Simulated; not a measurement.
**CuI$_{2}$, first-principles data**

CuI2:
```
CELL_PARAMETERS angstrom
      3.92363     0.00000     0.00000
     -1.96182     3.39797     0.00000
      0.00000     0.00000     6.28618
ATOMIC_POSITIONS crystal
  Cu 0.00000 0.00000 0.00000
  I  0.33333 0.66667 0.24956
  I  0.66667 0.33333 0.75044
```
The run is spin-polarised; directions of the spins, atom by atom: up, up, up.

Space group P-3m1 (No. 164), CdI2 type; conventional cell a = b = 3.9236 Å, c = 6.2862 Å, α = β = 90.00°, γ = 120.00°.

Method: DFT-PBE+D3(BJ) with PAW potentials. The cell and atoms are relaxed at this level. Other levels are named where they apply.

### Cell and energy

Volume per atom: 27.94 Å³
Density: 6.29 g/cm³
Formation energy from the elements (no fitted shifts): 0.001 eV/atom

### Electronic structure

* **Electronic character**: metallic (no gap)
* **Density of states at the Fermi level**: 1.4 states/eV per atom (mean over ±0.08 eV)

### Magnetism

* **Magnetic order**: ferromagnetic
* **Net moment**: 0.25 μB per atom

The start of the workflow was typed in or built on a structure type; neither database checked (COD, Materials Project) lists it. Whether it is the stable phase at ambient conditions was not checked. The cell was relaxed with PBE+D3(BJ) under the symmetry of its start; whether a distortion lowers the energy is not shown. Magnetic state: ferromagnetic, the only order run, not a proven ground state. The cell computed holds one Cu atom, so no antiferromagnetic order between Cu sites was within reach; much of the moment sits on iodine (0.28 μB on each I, 0.20 μB on Cu). No Hubbard U is applied. The compound may be a true metal, but semilocal functionals without U, or a wrong spin order, can also close a gap. The references are the lowest solids computed at this level, not always the standard phases. Scalar-relativistic: spin–orbit coupling is off unless named, which matters more the heavier the elements.

Potentials: the earlier of the program's two PAW sets.
